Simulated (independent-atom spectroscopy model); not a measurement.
X-ray reflectivity of Ni / WS₂ / Sn / GaN

Simulated: specular X-ray reflectivity by Parratt recursion with Névot-Croce roughness and Henke factors; no beam divergence or background; θ is the grazing angle of incidence, not 2θ. Photon energy 17479.3 eV; layers from the top.

```
layer  density (g/cm³)  thickness (nm)  roughness of its top (nm)
   Ni             7.87             5.7                       0.27
  WS₂             6.61            37.4                       0.63
   Sn             6.63            54.7                       0.36
  GaN             6.15       substrate                       0.52
```

| θ (°) | log₁₀ R |
| --- | --- |
| 0.06 | -0.01 |
| 0.07 | -0.02 |
| 0.08 | -0.02 |
| 0.09 | -0.02 |
| 0.1 | -0.02 |
| 0.11 | -0.03 |
| 0.12 | -0.03 |
| 0.13 | -0.04 |
| 0.14 | -0.05 |
| 0.15 | -0.08 |
| 0.16 | -0.17 |
| 0.17 | -0.34 |
| 0.18 | -0.46 |
| 0.19 | -0.59 |
| 0.2 | -0.68 |
| 0.21 | -0.80 |
| 0.22 | -0.92 |
| 0.23 | -1.00 |
| 0.24 | -1.11 |
| 0.25 | -1.22 |
| 0.26 | -1.33 |
| 0.27 | -1.42 |
| 0.28 | -1.52 |
| 0.29 | -1.67 |
| 0.3 | -1.76 |
| 0.31 | -1.86 |
| 0.32 | -1.97 |
| 0.33 | -2.11 |
| 0.34 | -2.23 |
| 0.35 | -2.30 |
| 0.36 | -2.41 |
| 0.37 | -2.52 |
| 0.38 | -2.63 |
| 0.39 | -2.64 |
| 0.4 | -2.70 |
| 0.41 | -2.75 |
| 0.42 | -2.81 |
| 0.43 | -2.78 |
| 0.44 | -2.79 |
| 0.45 | -2.81 |
| 0.46 | -2.85 |
| 0.47 | -2.83 |
| 0.48 | -2.82 |
| 0.49 | -2.84 |
| 0.5 | -2.89 |
| 0.51 | -2.91 |
| 0.52 | -2.90 |
| 0.53 | -2.92 |
| 0.54 | -2.97 |
| 0.55 | -3.02 |

The reflectivity stays below one half from 0.17° on. Away from its ends the grid shows 2 minima deeper than 0.02 in log₁₀ R, and log₁₀ R is -3.0 at 0.55°. Above the critical angle this step would barely resolve the fastest fringes.
